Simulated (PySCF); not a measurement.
# What different calculations give for Br2Sb+ (SMILES [Br][Sb+][Br])

**Molecular properties.** Highest occupied level: -15.18 eV (CAM-B3LYP/def2-TZVPD, PySCF) [1]. Highest occupied level: -15.06 eV (M06-2X/def2-TZVPD, PySCF) [2]. Highest occupied level: -12.70 eV (PBE/def2-TZVPD, PySCF) [2]. Mean static polarisability: 76.5 bohr³ (CAM-B3LYP/def2-TZVPD, PySCF) [1]. Mean static polarisability: 75.9 bohr³ (M06-2X/def2-TZVPD, PySCF) [2]. Mean static polarisability: 78.2 bohr³ (PBE/def2-TZVPD, PySCF) [2]. Orbital gap: 6.08 eV (CAM-B3LYP/def2-TZVPD, PySCF) [1]. Orbital gap: 6.04 eV (M06-2X/def2-TZVPD, PySCF) [2]. Orbital gap: 2.15 eV (PBE/def2-TZVPD, PySCF) [2].

[1] gas phase, geometry B3LYP-D3(BJ)/def2-SVP. [2] gas phase, geometry r2SCAN-D4/def2-SVP.

Each value carries the errors of the level beside it; levels differ from row to row.
